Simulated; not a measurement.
A starting guess for Mg2Si:

```yaml
crystal:
  lattice:
    - [0.00000, 3.18117, 3.18117]
    - [3.18117, 0.00000, 3.18117]
    - [3.18117, 3.18117, 0.00000]
  atoms:
    - { symbol: Si, position: [0.00000, 0.00000, 0.00000] }
    - { symbol: Mg, position: [0.25000, 0.25000, 0.25000] }
    - { symbol: Mg, position: [0.75000, 0.75000, 0.75000] }
```

**Question.** What pressure does DFT-PBEsol with PAW potentials find here?

**Answer.** -0.9 GPa.

**Question.** Cell and atoms are relaxed under the start's symmetry. What changes?

**Answer.** The volume shrinks by 1.7 % and the energy changes by -1 meV/atom; space group Fm-3m. Structure at the end of this first relaxation, on a coarse k-mesh:
```yaml
crystal:
  lattice:
    - [0.00000, 3.16294, 3.16294]
    - [3.16294, 0.00000, 3.16294]
    - [3.16294, 3.16294, 0.00000]
  atoms:
    - { symbol: Si, position: [0.00000, 0.00000, 0.00000] }
    - { symbol: Mg, position: [0.25000, 0.25000, 0.25000] }
    - { symbol: Mg, position: [0.75000, 0.75000, 0.75000] }
```

The PBEsol relaxation kept the symmetry of its start.

Potentials: the later of the program's two PAW sets.
